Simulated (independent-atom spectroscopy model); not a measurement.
**Angle-resolved photoemission from 1.5 nm Sn on InP**

Model calculation of the angle-resolved photoelectron peak ratio of a uniform film on a substrate, with effective attenuation lengths from TPP-2M inelastic mean free paths (nominal band gaps) corrected for elastic scattering by the single-scattering albedo, Dirac-Hartree-Slater cross sections, magic-angle geometry in the dipole approximation. Angles are from the surface normal. Film Sn (7.01 g/cm³) on InP (4.81 g/cm³), photon energy 1486.7 eV, peaks Sn 3d5/2 (film) and In 3d5/2 (substrate).

Attenuation lengths: 1.80 nm for the film peak in the film, 1.86 nm for the substrate peak in the film and 1.98 nm in the substrate.

The ratio is R = R∞·[1 − exp(−d/(L_f cos θ))]/exp(−d/(L_s cos θ)), with L_f and L_s the first two lengths and R∞ = 1.803 the ratio of the bulk signals, which holds the third.

| emission angle (°) | film/substrate ratio |
| --- | --- |
| 0 | 2.29 |
| 10 | 2.34 |
| 20 | 2.50 |
| 30 | 2.83 |
| 40 | 3.43 |
| 45 | 3.91 |
| 50 | 4.60 |
| 55 | 5.64 |
